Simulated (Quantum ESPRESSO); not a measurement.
## Quadrupole interaction in CO$_{2}$ (changed cell)

```yaml
crystal:
  lattice:
    - [4.78455, 0.00000, 0.00000]
    - [0.00000, 6.31554, 0.00000]
    - [0.00000, 0.00000, 5.67889]
  atoms:
    - { symbol: C, position: [0.50000, 0.85300, 0.75000] }
    - { symbol: C, position: [0.50000, 0.14700, 0.25000] }
    - { symbol: C, position: [0.00000, 0.64700, 0.25000] }
    - { symbol: C, position: [0.00000, 0.35300, 0.75000] }
    - { symbol: O, position: [0.70139, 0.15167, 0.12981] }
    - { symbol: O, position: [0.29861, 0.84833, 0.87019] }
    - { symbol: O, position: [0.79861, 0.34833, 0.62981] }
    - { symbol: O, position: [0.20139, 0.65167, 0.37019] }
    - { symbol: O, position: [0.20139, 0.34833, 0.87019] }
    - { symbol: O, position: [0.79861, 0.65167, 0.12981] }
    - { symbol: O, position: [0.29861, 0.15167, 0.37019] }
    - { symbol: O, position: [0.70139, 0.84833, 0.62981] }
```
The cell was made here from a computed Materials Project entry: O5 and its equivalents moved by 0.04 Å along (0.05, 0.84, -0.54), space group kept. The parent is CO2 in Pbcn; whether this form has been observed was not checked. Stability against distortions was not tested.

Principal values are ordered |Vxx| ≤ |Vyy| ≤ |Vzz|, η = (Vxx − Vyy)/Vzz, and C_Q = eQVzz/h is given by its size. Cores are frozen. Against all-electron runs on small test molecules, this scheme's |Vzz| missed by +9 % on C, −2 to +6 % on O.

Quadrupole moments taken as inputs (sizes, barn, from the tables of PySCF and pymatgen): ¹⁷O 0.0256.

Question: What do the calculations give at each independent site (field gradients by PBE PAW (JTH datasets; density from pw.x of a modified build of Quantum ESPRESSO, gradients reconstructed from it by a script), 22.5 Ha, k-mesh 5×4×4 through Γ)?

Answer: 
```
site                            site symmetry  Vzz (a.u.)   η_Q  ∣C_Q∣ (MHz)
------------------------------  -------------  ----------  ----  -----------
C (atoms 1, 2, 3, 4)                        2      -0.506  0.01            –
O (atoms 5, 6, 7, 8, 9, 10, …)              1       0.789  0.03   4.75 (¹⁷O)
```
